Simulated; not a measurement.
Input:

Input:
```yaml
crystal:
  lattice:
    - [6.0633362281, 3.5006688035, 3.7111282366]
    - [-6.0633362281, 3.5006688035, 3.7111282366]
    - [0.0, -7.0013376069, 3.7111282366]
  atoms:
    - { symbol: Zr, position: [0.8196258707, 0.25, 0.6803741293] }
    - { symbol: Zr, position: [0.1803741293, 0.75, 0.3196258707] }
    - { symbol: Zr, position: [0.6803741293, 0.8196258707, 0.25] }
    - { symbol: Zr, position: [0.3196258707, 0.1803741293, 0.75] }
    - { symbol: Zr, position: [0.25, 0.6803741293, 0.8196258707] }
    - { symbol: Zr, position: [0.75, 0.3196258707, 0.1803741293] }
    - { symbol: In, position: [0.75, 0.75, 0.75] }
    - { symbol: In, position: [0.25, 0.25, 0.25] }
    - { symbol: F, position: [0.5378939879, 0.25, 0.9621060121] }
    - { symbol: F, position: [0.4621060121, 0.75, 0.0378939879] }
    - { symbol: F, position: [0.9621060121, 0.5378939879, 0.25] }
    - { symbol: F, position: [0.0378939879, 0.4621060121, 0.75] }
    - { symbol: F, position: [0.25, 0.9621060121, 0.5378939879] }
    - { symbol: F, position: [0.75, 0.0378939879, 0.4621060121] }
    - { symbol: F, position: [0.5201001272, 0.2781288053, 0.2848490034] }
    - { symbol: F, position: [0.4798998728, 0.7218711947, 0.7151509966] }
    - { symbol: F, position: [0.2848490034, 0.5201001272, 0.2781288053] }
    - { symbol: F, position: [0.7151509966, 0.4798998728, 0.7218711947] }
    - { symbol: F, position: [0.2781288053, 0.2848490034, 0.5201001272] }
    - { symbol: F, position: [0.7218711947, 0.7151509966, 0.4798998728] }
    - { symbol: F, position: [0.2151509966, 0.2218711947, 0.9798998728] }
    - { symbol: F, position: [0.7848490034, 0.7781288053, 0.0201001272] }
    - { symbol: F, position: [0.2218711947, 0.9798998728, 0.2151509966] }
    - { symbol: F, position: [0.7781288053, 0.0201001272, 0.7848490034] }
    - { symbol: F, position: [0.9798998728, 0.2151509966, 0.2218711947] }
    - { symbol: F, position: [0.0201001272, 0.7848490034, 0.7781288053] }
    - { symbol: F, position: [0.6745563548, 0.0477953493, 0.1486414339] }
    - { symbol: F, position: [0.3254436452, 0.9522046507, 0.8513585661] }
    - { symbol: F, position: [0.1486414339, 0.6745563548, 0.0477953493] }
    - { symbol: F, position: [0.8513585661, 0.3254436452, 0.9522046507] }
    - { symbol: F, position: [0.0477953493, 0.1486414339, 0.6745563548] }
    - { symbol: F, position: [0.9522046507, 0.8513585661, 0.3254436452] }
    - { symbol: F, position: [0.3513585661, 0.4522046507, 0.8254436452] }
    - { symbol: F, position: [0.6486414339, 0.5477953493, 0.1745563548] }
    - { symbol: F, position: [0.4522046507, 0.8254436452, 0.3513585661] }
    - { symbol: F, position: [0.5477953493, 0.1745563548, 0.6486414339] }
    - { symbol: F, position: [0.8254436452, 0.3513585661, 0.4522046507] }
    - { symbol: F, position: [0.1745563548, 0.6486414339, 0.5477953493] }
kpoints:
  mp_grid: { grid: [4, 4, 4] }
  band_path:
    path:
      - [[0.0, 0.0, 0.0], [0.5, 0.0, 0.0], [0.5, -0.5, 0.5], [0.3539756575, -0.6460243425, 0.3539756575]]  # Γ-L-T-P_0
      - [[0.3539756575, 0.3539756575, 0.3539756575], [0.0, 0.0, 0.0], [0.5, -0.5, 0.0]]  # P_2-Γ-F
      - [VBM, CBM]
    npoints: 12
hamiltonian:
  xc: r2scan
  pseudopotentials: { kind: paw }
scf:
  n_extra_bands: 40
  convergence: { dr2_threshold: 0.0000000001 }
  occupations: { method: fixed }
checkpoint: { write: static.run }
output:
  forces: true
  stress: true
  eigenvalues: true
  cutoff_correction: 700 eV
  dos:
    e_range: [-15.0, 12.0]
    de: 0.05
    nscf_kmesh: { grid: [6, 6, 6] }
    projected: { site_lists: { cell: [F, In, Zr] } }
```

Output (shortened):

```
Pseudopotential: Zr, paw, valence charge 12
Pseudopotential: In, paw, valence charge 13
Pseudopotential: F, paw, valence charge 7
Functional definition: r2SCAN
Crystal: 38 atoms, lattice volume = 472.628 Å³
Basis set: ecut = 500 eV, 12007 PW (Γ), exchange–correlation on 240×240×240 points (64 copies of the dense FFT grid, shifted against one another)
Bands: 194, of which v1, the nominal top of the filled ones, is band 154 counted from 1 (153 counted from 0)
Symmetry: 12 space group operations
Space group: R-3c (ITA 167), of the structure as read, at distance tolerance 7.8e-5 Å
k-points: 13 of 64
SCF iter   1: F=—  HF=-60743.196887 eV  |F-HF|=—  |Δ(HF+E_count)|=         —  Δρ=1.36e-2  dr2=8.78e-1  dr2_τ=1.31e0  ethr=1.77e-3  ⟨swp⟩=4.0  Hψ=8012  notcnv=0  defer=421
preconditioner: auto → Resta (q_TF=auto, 2.540 Å⁻¹)
SCF iter   2: F=—  HF=-60743.546046 eV  |F-HF|=—  |Δ(HF+E_count)|=   3.49e-1  Δρ=5.68e-3  dr2=7.66e-2  dr2_τ=2.34e-2  ethr=2.85e-4  ⟨swp⟩=2.0  Hψ=4354  notcnv=0  defer=469
SCF iter   3: F=—  HF=-60743.545052 eV  |F-HF|=—  |Δ(HF+E_count)|=   9.93e-4  Δρ=2.30e-3  dr2=1.67e-2  dr2_τ=2.27e-3  ethr=2.49e-5  ⟨swp⟩=2.0  Hψ=4137  notcnv=0  defer=491
SCF iter   4: F=—  HF=-60743.543363 eV  |F-HF|=—  |Δ(HF+E_count)|=   1.69e-3  Δρ=3.27e-4  dr2=4.66e-4  dr2_τ=5.09e-5  ethr=5.43e-6  ⟨swp⟩=2.2  Hψ=3355  notcnv=0  defer=491
SCF iter   5: F=—  HF=-60743.543438 eV  |F-HF|=—  |Δ(HF+E_count)|=   7.44e-5  Δρ=1.45e-4  dr2=6.53e-5  dr2_τ=6.80e-6  ethr=1.51e-7  ⟨swp⟩=2.0  Hψ=4108  notcnv=0  defer=464
SCF iter   6: F=—  HF=-60743.543427 eV  |F-HF|=—  |Δ(HF+E_count)|=   1.05e-5  Δρ=5.20e-5  dr2=7.83e-6  dr2_τ=9.26e-7  ethr=2.12e-8  ⟨swp⟩=2.0  Hψ=3796  notcnv=0  defer=416
SCF iter   7: F=—  HF=-60743.542949 eV  |F-HF|=—  |Δ(HF+E_count)|=   4.78e-4  Δρ=1.07e-5  dr2=4.58e-7  dr2_τ=4.93e-8  ethr=2.54e-9  ⟨swp⟩=2.0  Hψ=3340  notcnv=0  defer=416
SCF iter   8: F=—  HF=-60743.542949 eV  |F-HF|=—  |Δ(HF+E_count)|=   1.91e-7  Δρ=3.55e-6  dr2=4.34e-8  dr2_τ=3.87e-9  ethr=1.49e-10  ⟨swp⟩=2.1  Hψ=3663  notcnv=0  defer=416
SCF iter  11: F=-60743.542949 eV  HF=-60743.542949 eV  |F-HF|=7.28e-12  |Δ(HF+E_count)|=  2.62e-10  Δρ=1.20e-7  dr2=6.73e-11  dr2_τ=4.65e-12  ethr=1.00e-12  ⟨swp⟩=10.5  Hψ=11779  notcnv=0
SCF 1 converged in 11 iterations: F = -60743.542949 eV  dr2 = 6.73e-11
NSCF: frozen V_eff on 32 k-points
NSCF: frozen V_eff on 32 k-points
NSCF: frozen V_eff on 32 k-points
NSCF: frozen V_eff on 32 k-points
NSCF: frozen V_eff on 32 k-points
NSCF: frozen V_eff on 4 k-points
NSCF: frozen V_eff on 3 k-points
NSCF: frozen V_eff on 3 k-points
NSCF: frozen V_eff on 75 k-points
NSCF: frozen V_eff on 32 k-points
SCF converged after 11 iterations
Free energy (F): -60743.542949 eV
Harris-Foulkes:  -60743.542949 eV  (|F-HF|=7.28e-12)
Internal energy: -60743.542949 eV  (E = F + TS)
E sigma→0 (E₀):  -60743.542949 eV
Estimated correction to a cutoff of 700 eV: -0.237279 eV
Fermi energy:    3.042745 eV
--- Per-component energies (eV) ---
  E_band       = -2395.412927
  E_kinetic    = 8728.563698
  E_local      = -24958.135693  (includes V_loc(G=0)·N_el)
  E_nonlocal   = 3375.269406
  E_hartree    = 9142.890235
  E_xc         = -3713.554186
  E_vxc        = -4960.053948  (∫ρ·V_xc dr)
  E_paw        = -32295.482391  (= ΣΔE_a)
  E_vpaw       = -3207.613586  (= ΣTr[D̂ρ^β])
  E_aug_tail   = 0.031069  (compensation charges beyond the density's cutoff)
  E_vtau       = 340.745318  (kinetic-family band-sum trace: ∫τ·v_τ [+ j·A + Jᵃ·Aᵃ] dr)
  E_ewald      = -21023.125984
  E_core_change = 0.000896  (= ΣΔE_core)
  E_smearing   =  0.000000  (= −TS)
  E_closure    =  0.000000  (closes the sum)
  Σ components = -60743.542949   (vs F -60743.542949, Δ=0.00e0)
  [band-id]    e_kinetic+e_local+e_nonlocal+2·e_hartree+e_vxc+e_vpaw+e_augmentation_tail+e_vtau = -2395.413267   (vs E_band -2395.412927, Δ=-3.40e-4)
--- Forces (eV/Å), atoms counted from 1 ---
  atom   1  Zr    -0.00218203    -0.00377939     0.00000000
  atom   2  Zr     0.00218203     0.00377939     0.00000000
  atom   3  Zr     0.00436406     0.00000000     0.00000000
  atom   4  Zr    -0.00436406     0.00000000     0.00000000
  atom   5  Zr    -0.00218203     0.00377939     0.00000000
  atom   6  Zr     0.00218203    -0.00377939     0.00000000
  atom   7  In     0.00000000     0.00000000     0.00000000
  atom   8  In     0.00000000     0.00000000     0.00000000
  atom   9  F      0.00081850     0.00141768     0.00000000
  atom  10  F     -0.00081850    -0.00141768     0.00000000
  atom  11  F     -0.00163700     0.00000000     0.00000000
  atom  12  F      0.00163700     0.00000000     0.00000000
  atom  13  F      0.00081850    -0.00141768     0.00000000
  atom  14  F     -0.00081850     0.00141768     0.00000000
  atom  15  F      0.00023286    -0.00005153    -0.00429426
  atom  16  F     -0.00023286     0.00005153     0.00429426
  atom  17  F     -0.00007181     0.00022742    -0.00429426
  atom  18  F      0.00007181    -0.00022742     0.00429426
  atom  19  F     -0.00016105    -0.00017590    -0.00429426
  atom  20  F      0.00016105     0.00017590     0.00429426
  atom  21  F     -0.00016105     0.00017590     0.00429426
  atom  22  F      0.00016105    -0.00017590    -0.00429426
  atom  23  F      0.00023286     0.00005153     0.00429426
  atom  24  F     -0.00023286    -0.00005153    -0.00429426
  atom  25  F     -0.00007181    -0.00022742     0.00429426
  atom  26  F      0.00007181     0.00022742    -0.00429426
  atom  27  F      0.00051248     0.00376584     0.00274420
  atom  28  F     -0.00051248    -0.00376584    -0.00274420
  atom  29  F     -0.00351756    -0.00143910     0.00274420
  atom  30  F      0.00351756     0.00143910    -0.00274420
  atom  31  F      0.00300507    -0.00232674     0.00274420
  atom  32  F     -0.00300507     0.00232674    -0.00274420
  atom  33  F      0.00300507     0.00232674    -0.00274420
  atom  34  F     -0.00300507    -0.00232674     0.00274420
  atom  35  F      0.00051248    -0.00376584    -0.00274420
  atom  36  F     -0.00051248     0.00376584     0.00274420
  atom  37  F     -0.00351756     0.00143910    -0.00274420
  atom  38  F      0.00351756    -0.00143910     0.00274420
  max |Σ_I F_I| component: 1.30e-18 eV/Å
--- Stress (GPa, compression-positive) ---
       -0.001037       0.000000       0.000000
        0.000000      -0.001037       0.000000
        0.000000       0.000000      -0.009674
  P = ⅓ Tr σ = -0.0039 GPa (-0.039 kbar)
--- Band table (eV; the first three rows and the last of 13) ---
  k-point 0: bands = ["-45.2331", "-45.2273", "-45.2273", "-45.2213", "-45.2213", "-45.2211", "-23.2754", "-23.2754", "-23.2748", "-23.1760", "-23.1760", "-23.1505", "-22.9659", "-22.9659", "-22.9549", "-22.9549", "-22.8050", "-22.6689", "-22.6443", …
  k-point 1: bands = ["-45.2322", "-45.2281", "-45.2264", "-45.2224", "-45.2212", "-45.2210", "-23.2706", "-23.2596", "-23.2415", "-23.1830", "-23.1456", "-23.1207", "-23.0335", "-22.9902", "-22.8818", "-22.8697", "-22.8558", "-22.7084", "-22.6818", …
  k-point 2: bands = ["-45.2301", "-45.2301", "-45.2245", "-45.2245", "-45.2211", "-45.2211", "-23.2595", "-23.2595", "-23.2032", "-23.2032", "-23.0794", "-23.0794", "-23.0070", "-23.0070", "-22.8925", "-22.8925", "-22.7848", "-22.7848", "-22.7541", …
  k-point 12: bands = ["-45.2262", "-45.2262", "-45.2262", "-45.2262", "-45.2233", "-45.2233", "-23.1410", "-23.1410", "-23.0199", "-23.0199", "-23.0199", "-23.0199", "-22.9858", "-22.9858", "-22.9727", "-22.9727", "-22.9727", "-22.9727", "-22.7982", …
```

Cost: around 30 core-minutes (rough) on shared cores.

The first step of the workflow began from a Materials Project structure, measured or hypothetical; the Crystallography Open Database copy checked does not list it. Whether it is the stable phase at ambient conditions was not checked. Symmetry was held in the r²SCAN relaxation; whether a distortion lowers the energy is not shown. No spin polarisation was allowed. Scalar-relativistic: spin–orbit coupling is off unless named, which matters more the heavier the elements.

Potentials: the later of the program's two PAW sets.

The program is a plane-wave DFT code.
